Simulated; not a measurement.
## LiSnSb, a known structure type with other elements, at an estimated volume

```
Sn Li Sb
1.0
     7.71168    0.00000    0.00000
     0.00000    4.61756    0.00000
     0.00000    0.00000    8.10581
Sn Li Sb
4 4 4
Direct
  0.00340 0.25000 0.29090
  0.49660 0.75000 0.79090
  0.50340 0.25000 0.20910
  0.99660 0.75000 0.70910
  0.33900 0.75000 0.42430
  0.16100 0.25000 0.92430
  0.83900 0.75000 0.07570
  0.66100 0.25000 0.57570
  0.27520 0.25000 0.59270
  0.22480 0.75000 0.09270
  0.77520 0.25000 0.90730
  0.72480 0.75000 0.40730
```

The numbers come from plane-wave PAW DFT: PBE, no spin polarisation, 420 eV, 5×7×4 Γ-centred k points, fermi-dirac occupations (width 0.1 eV). Nothing was relaxed.

- Stress: The pressure is 1.2 GPa (compression positive), so with the atoms held at these fractions the cell would first expand. The principal stresses 0.5, 0.9, 2.1 GPa differ, so its shape would change too.
- Forces: The largest is on Sb9 (and as large on other atoms): 0.38 eV/Å, components (-0.37, 0.00, 0.09). It makes 107° with the line to a nearest neighbour, Li5 at 2.73 Å.
- Contacts: Li–Sb at 2.73 Å: least valence density 0.11 e/Å³ and ELF 0.04 there. Sn–Li at 3.16 Å: least valence density 0.06 e/Å³ and ELF 0.05 there. Sn–Sb at 3.22 Å: least valence density 0.20 e/Å³ and ELF 0.44 there. These are pseudo-fields; inside the PAW spheres they differ from the all-electron ones.
- Electronic structure: It is a metal, with about 1.3 states/eV a cell as the mean within 0.25 eV of the Fermi level, mostly Sn p (39 %), Sb p (35 %) and Sn s (13 %).

Origin: a known structure type with other elements, at an estimated volume, so it need not be a known compound.

Cost: 3.1 min on 1 thread of Arm Neoverse V1 (shared host), peak memory 1.2 GiB (start from a saved density). The time holds forces, stress, Bader, DOS, bands, ELF.
